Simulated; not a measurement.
# SiGe under strains and displacements

All numbers below come from an electronic-structure code, DFT PBE, scalar-relativistic, plane waves, PAW.

Plane waves to 420 eV, a k mesh through Γ of 12×12×6 on the computed 4-atom cell and Gaussian smearing (0.05 eV); no spin polarisation.

Reference cell:

```xyz
4
Lattice="3.9045 0.0000 0.0000 -1.9522 3.3814 0.0000 0.0000 0.0000 6.4508" Properties=species:S:1:pos:R:3 pbc="T T T"
Si    1.9522    1.1271    5.6419
Si    0.0000    2.2542    2.4165
Ge    1.9522    1.1271    3.2279
Ge    0.0000    2.2542    0.0025
```

Each variant moves atoms of this cell by the vectors given, if any (Å), and then applies a symmetric strain (tensor components, Cartesian axes). The reference cell isn't relaxed at this level. Energies are per atom at zero smearing, counted from the lowest variant. Pressure is positive in compression.

1. strain (xx yy zz yz xz xy, %) -3.92 -3.92 -2.42 0.00 0.00 0.00; moves: Si1 (0.000, 0.000, 0.100); Si2 (0.000, 0.000, 0.100); Ge3 (0.000, 0.000, -0.100); Ge4 (0.000, 0.000, -0.100)
2. strain (xx yy zz yz xz xy, %) 2.24 2.24 5.24 0.00 0.00 0.00; moves: Si1 (0.000, 0.000, 0.150); Si2 (0.000, 0.000, 0.150); Ge3 (0.000, 0.000, -0.150); Ge4 (0.000, 0.000, -0.150)
3. strain (xx yy zz yz xz xy, %) 2.81 2.81 -0.19 0.00 0.00 0.00; moves: Si1 (0.000, 0.000, 0.014); Si2 (0.000, 0.000, 0.002); Ge3 (0.000, 0.000, -0.049); Ge4 (0.000, 0.000, 0.032)
4. no strain; moves: Si1 (0.000, 0.000, 0.375)
5. strain (xx yy zz yz xz xy, %) 2.72 2.72 8.72 0.00 0.00 0.00; moves: Si1 (0.000, 0.000, 0.001); Si2 (0.000, 0.000, 0.045); Ge3 (0.000, 0.000, -0.006); Ge4 (0.000, 0.000, -0.040)

| result | ΔE (meV/atom) | P (GPa) | largest force (eV/Å) | gap on mesh (eV) |
| --- | --- | --- | --- | --- |
| A | 70.9 | -5.51 | 0.69 | 0.04 |
| B | 160.2 | 4.17 | 2.87 | 0 |
| C | 0.0 | -1.55 | 0.68 | 0.06 |
| D | 200.3 | -1.61 | 1.81 | 0 |
| E | 224.8 | 15.41 | 2.16 | 0 |

Task: Which variant gave which result?

Result: A is 5, B is 4, C is 3, D is 2, E is 1. The pressure falls as the cell grows: from the smallest volume to the largest the variants are 1, 4, 3, 2, 5.

Timing: 5 timed runs behind this (PBE single point; inputs of 4 atoms) took 23 to 56 s of wall time each (median 36 s), on one thread (processor not recorded). Launch command: `dft run input.yaml --threads 1 --pin off --max-ram 1331MiB --backend cpu --events-out ev --progress --plain --runs-dir out`. The program was a development build.
